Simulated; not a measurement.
Here is the system:

PbI2 (CdI2 type)

```
CELL_PARAMETERS angstrom
      4.55992     0.00000     0.00000
     -2.27996     3.94901     0.00000
      0.00000     0.00000     7.05391
ATOMIC_POSITIONS crystal
  Pb 0.00000 0.00000 0.00000
  I  0.33333 0.66667 0.26672
  I  0.66667 0.33333 0.73328
```

This relaxed cell (volume V₀) is scaled evenly in all directions, its shape held. The atoms relax within the cell's symmetry.

Method: r2SCAN+rVV10 (plane waves to 500 eV, PAW, scalar-relativistic). k mesh 8×8×5 (Γ-centred), Fermi-Dirac smearing 0.05 eV. E stands for the smeared free energy. Compression counts positive. With the shape held, the modulus is that of even scaling; a crystal free to change shape is softer. PbI2 was relaxed with its symmetry unable to fall. Spin-orbit coupling is left out, though I and Pb are heavy. The zero of ΔE is the relaxed starting cell.

The scan covers V/V₀ from 0.940 to 1.060 in 9 points.

Q: What is ΔE at V/V₀ = 0.940?

A: 8.2 meV/atom.

Q: What pressure does the cell carry at V/V₀ = 0.940?

A: 1.13 GPa.

Q: What is ΔE at V/V₀ = 1.060?

A: 5.8 meV/atom.

(A scan under strain: stresses follow from slopes of the energy per volume, elastic moduli from its curvatures.)
